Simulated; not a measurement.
Input:

Input:
```yaml
crystal:
  lattice:
    - [4.5221765127, 0.0, 0.0]
    - [0.0, 4.5221765127, 0.0]
    - [0.0, 0.0, 6.4549046884]
  atoms:
    - { symbol: In, position: [0.5, 0.5, 0.5] }
    - { symbol: Ag, position: [0.0, 0.0, 0.0] }
    - { symbol: Te, position: [0.0, 0.5, 0.2385062848] }
    - { symbol: Te, position: [0.5, 0.0, 0.7614937152] }
kpoints:
  mp_grid: { grid: [9, 9, 7] }
basis: { xc_grid: 2 }
hamiltonian:
  xc: pbesol
  pseudopotentials: { kind: paw }
scf:
  occupations: { method: gaussian, width: 0.05 }
relax:
  f_tol: 0.002
  max_steps: 60
  cell: { stress_tol: 0.008 }
output: { eigenvalues: true }
```

Output (shortened):

```
Pseudopotential: In, paw, valence charge 13
Pseudopotential: Ag, paw, valence charge 19
Pseudopotential: Te, paw, valence charge 16
Functional definition: PBEsol
Crystal: 4 atoms, lattice volume = 132.003 Å³
Basis set: ecut = 420 eV, 2565 PW (Γ), exchange–correlation on 64×64×90 points (8 copies of the dense FFT grid, shifted against one another)
Bands: 39, of which v1, the nominal top of the filled ones, is band 32 counted from 1 (31 counted from 0)
Symmetry: 8 space group operations
Space group: P-4m2 (ITA 115), of the structure as read, at distance tolerance 5.1e-5 Å
k-points: 60 of 567 (time reversal used)
SCF iter   1: F=—  HF=-26851.537188 eV  |F-HF|=—  |Δ(HF+E_count)|=         —  Δρ=3.77e-3  dr2=1.88e-2  ethr=1.77e-3  ⟨swp⟩=7.3  Hψ=9934  notcnv=0  defer=11
preconditioner: auto → Resta (q_TF=auto, 2.418 Å⁻¹)
SCF iter   2: F=—  HF=-26851.531924 eV  |F-HF|=—  |Δ(HF+E_count)|=   5.26e-3  Δρ=1.31e-3  dr2=3.02e-3  ethr=2.93e-5  ⟨swp⟩=2.0  Hψ=4087  notcnv=0  defer=86
SCF iter   3: F=—  HF=-26851.531690 eV  |F-HF|=—  |Δ(HF+E_count)|=   2.34e-4  Δρ=5.38e-4  dr2=5.47e-4  ethr=4.71e-6  ⟨swp⟩=2.6  Hψ=3579  notcnv=0  defer=86
SCF iter   4: F=—  HF=-26851.531790 eV  |F-HF|=—  |Δ(HF+E_count)|=   1.00e-4  Δρ=1.91e-4  dr2=7.96e-5  ethr=8.54e-7  ⟨swp⟩=2.0  Hψ=2887  notcnv=0  defer=86
SCF iter   5: F=—  HF=-26851.531855 eV  |F-HF|=—  |Δ(HF+E_count)|=   6.52e-5  Δρ=5.57e-5  dr2=6.98e-6  ethr=1.24e-7  ⟨swp⟩=2.0  Hψ=3012  notcnv=0  defer=86
SCF iter   6: F=—  HF=-26851.531866 eV  |F-HF|=—  |Δ(HF+E_count)|=   1.02e-5  Δρ=1.32e-5  dr2=2.32e-7  ethr=1.09e-8  ⟨swp⟩=2.0  Hψ=3012  notcnv=0  defer=86
SCF iter   7: F=-26851.531866 eV  HF=-26851.531866 eV  |F-HF|=2.82e-9  |Δ(HF+E_count)|=   3.26e-7  Δρ=4.14e-6  dr2=3.12e-8  ethr=1.56e-10  ⟨swp⟩=10.5  Hψ=11090  notcnv=0
SCF 1 converged in 7 iterations: F = -26851.531866 eV  dr2 = 3.12e-8
relax step   1: F+E_penalty+E_count = -26851.53186600 eV  Δ(F+E_penalty+E_count) = +0.000e0 eV  max|allowed force component| = 9.320e-4 eV/Å  Δτ_max = 0.0000 Å  P = -0.013 GPa  Ω = 132.003 Å³  (7 SCF iters, dr2 threshold 1.00e-7 eV, accepted)
Crystal: 4 atoms, lattice volume = 131.941 Å³
Basis set: ecut = 420 eV, 2557 PW (Γ), exchange–correlation on 64×64×90 points (8 copies of the dense FFT grid, shifted against one another)
iter 1 solved again at ethr=1.42e-9 eV; its pass at ethr=3.10e-3 eV (dr2=9.06e-7 eV) is discarded
SCF iter   1: F=—  HF=-26851.531869 eV  |F-HF|=—  |Δ(HF+E_count)|=         —  Δρ=3.02e-5  dr2=1.68e-6  ethr=1.42e-9  ⟨swp⟩=3.0  Hψ=11666  notcnv=0
preconditioner: auto → Resta (q_TF=auto, 2.418 Å⁻¹)
SCF iter   2: F=—  HF=-26851.531879 eV  |F-HF|=—  |Δ(HF+E_count)|=   9.64e-6  Δρ=1.13e-5  dr2=9.36e-8  ethr=1.42e-9  ⟨swp⟩=2.0  Hψ=4201  notcnv=0
SCF iter   3: F=—  HF=-26851.531879 eV  |F-HF|=—  |Δ(HF+E_count)|=   1.31e-8  Δρ=5.41e-6  dr2=3.03e-8  ethr=1.46e-10  ⟨swp⟩=2.1  Hψ=4069  notcnv=0
SCF iter   4: F=—  HF=-26851.531879 eV  |F-HF|=—  |Δ(HF+E_count)|=   1.70e-9  Δρ=2.76e-6  dr2=8.69e-9  ethr=4.73e-11  ⟨swp⟩=1.0  Hψ=2341  notcnv=0
SCF iter   5: F=-26851.531879 eV  HF=-26851.531879 eV  |F-HF|=2.91e-10  |Δ(HF+E_count)|=  1.46e-11  Δρ=6.25e-7  dr2=6.84e-10  ethr=1.15e-12  ⟨swp⟩=3.3  Hψ=8807  notcnv=0
SCF 2 converged in 5 iterations: F = -26851.531879 eV  dr2 = 6.84e-10
relax step   2: F+E_penalty+E_count = -26851.53187913 eV  Δ(F+E_penalty+E_count) = -1.313e-5 eV  max|allowed force component| = 4.522e-4 eV/Å  Δτ_max = 0.0003 Å  P = +0.008 GPa  Ω = 131.941 Å³  energy of the carried Pulay correction = +1.150e-5 eV  (5 SCF …
Crystal: 4 atoms, lattice volume = 131.963 Å³
iter 1 solved again at ethr=2.14e-10 eV; its pass at ethr=3.10e-3 eV (dr2=1.37e-7 eV) is discarded
SCF iter   1: F=—  HF=-26851.531866 eV  |F-HF|=—  |Δ(HF+E_count)|=         —  Δρ=9.23e-6  dr2=1.63e-7  ethr=2.14e-10  ⟨swp⟩=3.0  Hψ=11679  notcnv=0
preconditioner: auto → Resta (q_TF=auto, 2.418 Å⁻¹)
SCF iter   2: F=—  HF=-26851.531876 eV  |F-HF|=—  |Δ(HF+E_count)|=   9.94e-6  Δρ=3.56e-6  dr2=9.90e-9  ethr=2.14e-10  ⟨swp⟩=2.0  Hψ=4201  notcnv=0
SCF iter   3: F=—  HF=-26851.531876 eV  |F-HF|=—  |Δ(HF+E_count)|=   1.25e-9  Δρ=1.72e-6  dr2=3.40e-9  ethr=1.55e-11  ⟨swp⟩=2.1  Hψ=4011  notcnv=0
SCF iter   4: F=—  HF=-26851.531876 eV  |F-HF|=—  |Δ(HF+E_count)|=  1.38e-10  Δρ=8.54e-7  dr2=8.52e-10  ethr=5.31e-12  ⟨swp⟩=1.0  Hψ=2340  notcnv=0
SCF iter   5: F=-26851.531876 eV  HF=-26851.531876 eV  |F-HF|=1.82e-11  |Δ(HF+E_count)|=  3.27e-11  Δρ=1.92e-7  dr2=5.53e-11  ethr=1.00e-12  ⟨swp⟩=5.0  Hψ=7988  notcnv=0
SCF 3 converged in 5 iterations: F = -26851.531876 eV  dr2 = 5.53e-11
relax step   3: F+E_penalty+E_count = -26851.53187592 eV  Δ(F+E_penalty+E_count) = +3.213e-6 eV  max|allowed force component| = 6.460e-5 eV/Å  Δτ_max = 0.0001 Å  P = +0.001 GPa  Ω = 131.963 Å³  energy of the carried Pulay correction = +7.532e-6 eV  (5 SCF …
Crystal: 4 atoms, lattice volume = 131.963 Å³
iter 1 solved again at ethr=4.22e-7 eV; its pass at ethr=3.10e-3 eV (dr2=2.70e-4 eV) is discarded
SCF iter   1: F=—  HF=-26851.531859 eV  |F-HF|=—  |Δ(HF+E_count)|=         —  Δρ=1.12e-6  dr2=7.02e-10  ethr=4.22e-7  ⟨swp⟩=3.8  Hψ=15853  notcnv=0
preconditioner: auto → Resta (q_TF=auto, 2.418 Å⁻¹)
SCF iter   2: F=—  HF=-26851.531868 eV  |F-HF|=—  |Δ(HF+E_count)|=   9.06e-6  Δρ=5.52e-7  dr2=2.53e-10  ethr=1.10e-12  ⟨swp⟩=4.5  Hψ=7050  notcnv=0
SCF iter   3: F=—  HF=-26851.531868 eV  |F-HF|=—  |Δ(HF+E_count)|=  2.91e-11  Δρ=3.71e-7  dr2=1.08e-10  ethr=1.00e-12  ⟨swp⟩=1.0  Hψ=2340  notcnv=0
SCF iter   4: F=—  HF=-26851.531868 eV  |F-HF|=—  |Δ(HF+E_count)|=  1.09e-11  Δρ=9.42e-8  dr2=1.14e-11  ethr=1.00e-12  ⟨swp⟩=1.0  Hψ=2340  notcnv=0
SCF iter   5: F=—  HF=-26851.531868 eV  |F-HF|=—  |Δ(HF+E_count)|=  3.64e-12  Δρ=3.40e-8  dr2=2.04e-12  ethr=1.00e-12  ⟨swp⟩=1.0  Hψ=2340  notcnv=0
SCF iter   6: F=-26851.531868 eV  HF=-26851.531868 eV  |F-HF|=0.00e0  |Δ(HF+E_count)|=  7.28e-12  Δρ=1.84e-8  dr2=2.89e-13  ethr=1.00e-12  ⟨swp⟩=5.8  Hψ=8891  notcnv=0
SCF 4 converged in 6 iterations: F = -26851.531868 eV  dr2 = 2.89e-13
relax step   4: F+E_penalty+E_count = -26851.53186782 eV  Δ(F+E_penalty+E_count) = +8.100e-6 eV  max|allowed force component| = 6.593e-5 eV/Å  Δτ_max = 0.0000 Å  P = +0.001 GPa  Ω = 131.963 Å³  stress off target by 1.65e-3 GPa  SCF on the basis re-selected at …
basis re-selected at this cell: Δ(F+E_penalty+E_count) = +8.100e-6 eV, ΔP = +0.000 GPa vs the last step
the relaxation is at rest under the 8 symmetry operations that the run kept from its start: a minimum is not shown …
SCF converged after 6 iterations
Stability not checked: this state was not tested for a lower state beside it, because too few of the mixer's solves of this state at the end of the SCF gave a …
Free energy (F): -26851.531868 eV
Harris-Foulkes:  -26851.531868 eV  (|F-HF|=0.00e0)
Internal energy: -26851.531700 eV  (E = F + TS)
E sigma→0 (E₀):  -26851.531784 eV
Entropy (-TS):   -0.000168 eV (-0.042 meV/atom)
Fermi energy:    7.741641 eV
--- Per-component energies (eV) ---
  E_band       = -1016.429730
  E_kinetic    = 1132.540513
  E_local      = -7794.049978  (includes V_loc(G=0)·N_el)
  E_nonlocal   = -163.148395
  E_hartree    = 3913.648581
  E_xc         = -642.703991
  E_vxc        = -541.071066  (∫ρ·V_xc dr)
  E_paw        = -17090.270621  (= ΣΔE_a)
  E_vpaw       = -1477.997934  (= ΣTr[D̂ρ^β])
  E_aug_tail   = -0.000055  (compensation charges beyond the density's cutoff)
  E_ewald      = -6208.856025
  E_core_change = 1.308272  (= ΣΔE_core)
  E_smearing   = -0.000168  (= −TS)
  E_closure    = 0.000000  (closes the sum)
  Σ components = -26851.531868   (vs F -26851.531868, Δ=0.00e0)
  [band-id]    e_kinetic+e_local+e_nonlocal+2·e_hartree+e_vxc+e_vpaw+e_augmentation_tail = -1016.429754   (vs E_band -1016.429730, Δ=-2.43e-5)
--- Forces (eV/Å), atoms counted from 1 ---
  atom   1  In     0.00000000     0.00000000     0.00000000
  atom   2  Ag     0.00000000     0.00000000     0.00000000
  atom   3  Te     0.00000000     0.00000000    -0.00006593
  atom   4  Te     0.00000000     0.00000000     0.00006593
  max |Σ_I F_I| component: 1.05e-16 eV/Å
--- Stress (GPa, compression-positive) ---
        0.001651       0.000000       0.000000
        0.000000       0.001651       0.000000
        0.000000       0.000000      -0.000946
  P = ⅓ Tr σ = 0.0008 GPa (0.008 kbar)
--- Band table (eV; the first three rows and the last of 60) ---
  k-point 0: bands = ["-83.6029", "-47.1373", "-47.1373", "-47.0981", "-28.9496", "-28.9495", "-28.9491", "-28.9491", "-28.8769", "-28.8763", "-28.8504", "-28.8504", "-28.8342", "-28.8336", "-7.1360", "-7.0680", "-7.0680", "-7.0182", "-6.9769", "-4.2175", …
  k-point 1: bands = ["-83.6029", "-47.1373", "-47.1373", "-47.0981", "-28.9496", "-28.9495", "-28.9491", "-28.9491", "-28.8769", "-28.8764", "-28.8504", "-28.8504", "-28.8341", "-28.8336", "-7.1364", "-7.0680", "-7.0680", "-7.0180", "-6.9769", "-4.1787", …
  k-point 2: bands = ["-83.6029", "-47.1373", "-47.1373", "-47.0982", "-28.9496", "-28.9495", "-28.9491", "-28.9491", "-28.8768", "-28.8764", "-28.8504", "-28.8504", "-28.8341", "-28.8337", "-7.1374", "-7.0681", "-7.0681", "-7.0177", "-6.9769", "-4.0709", …
  k-point 59: bands = ["-83.6029", "-47.1374", "-47.1374", "-47.0981", "-28.9495", "-28.9491", "-28.9487", "-28.9487", "-28.8769", "-28.8768", "-28.8512", "-28.8506", "-28.8333", "-28.8333", "-7.1404", "-7.1388", "-7.0246", "-7.0064", "-6.9941", "-3.1168", …
--- Relaxed structure (3 steps of the walk, 3 accepted, 1 SCFs on fresh bases) ---
  F+E_penalty+E_count = -26851.53186782 eV   max|allowed force component| = 6.593e-5 eV/Å   (the final SCF, on the basis selected at the relaxed cell)
  cell:  # Å, volume = 131.9627 Å³
    - [4.5221036007207775, 0.0, 0.0]
    - [0.0, 4.5221036007207775, 0.0]
    - [0.0, 0.0, 6.453124780233542]
  atoms:
    - { symbol: In, position: [0.5, 0.5, 0.5] }
    - { symbol: Ag, position: [0.0, 0.0, 0.0] }
    - { symbol: Te, position: [0.0, 0.5, 0.23847458428273974] }
    - { symbol: Te, position: [0.5, 0.0, 0.7615254157172604] }
```

Cost: very roughly 90 core-seconds on shared cores.

The workflow started from a Materials Project entry (that database holds measured and hypothetical structures alike); the Crystallography Open Database copy checked does not list it. COD files the formula under space group No. 122, so this cell is another polymorph or a model. With In and Ag taken as one species the cell has the higher symmetry F-43m, so it may be an ordered model of a mixed-site phase. Its standing as an ambient phase is unchecked. Symmetry was held in the PBEsol relaxation; whether a distortion lowers the energy is not shown. The run is not spin-polarised. Scalar-relativistic: spin–orbit coupling is off unless named, which matters more the heavier the elements.

Potentials: the later of the program's two PAW sets.

The program is a plane-wave DFT code.
